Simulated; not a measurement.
A starting guess for MgTe:

```xyz
4
Lattice="4.5236 0.0000 0.0000 -2.2618 3.9176 0.0000 0.0000 0.0000 7.4087" Properties=species:S:1:pos:R:3 pbc="T T T"
Mg     2.2618     1.3059     0.0000
Mg     0.0000     2.6117     3.7043
Te     2.2618     1.3059     4.6319
Te     0.0000     2.6117     0.9276
```

Question: What pressure and largest force component does DFT-PBEsol with PAW potentials find here?

Answer: 0.6 GPa and 0.01 eV/Å.

Question: Cell and atoms are relaxed under the start's symmetry. What changes?

Answer: The volume grows by 1.7 % and the energy changes by -1 meV/atom; space group P6_3mc. Structure at the end of this first relaxation, on a coarse k-mesh:
```xyz
4
Lattice="4.5605 0.0000 0.0000 -2.2803 3.9495 0.0000 0.0000 0.0000 7.4165" Properties=species:S:1:pos:R:3 pbc="T T T"
Mg     2.2803     1.3165     0.0069
Mg     0.0000     2.6330     3.7152
Te     2.2803     1.3165     4.6299
Te     0.0000     2.6330     0.9216
```

Symmetry was held in the PBEsol relaxation. Spin–orbit coupling is left out wherever it is not named.

Potentials: the later of the program's two PAW sets.
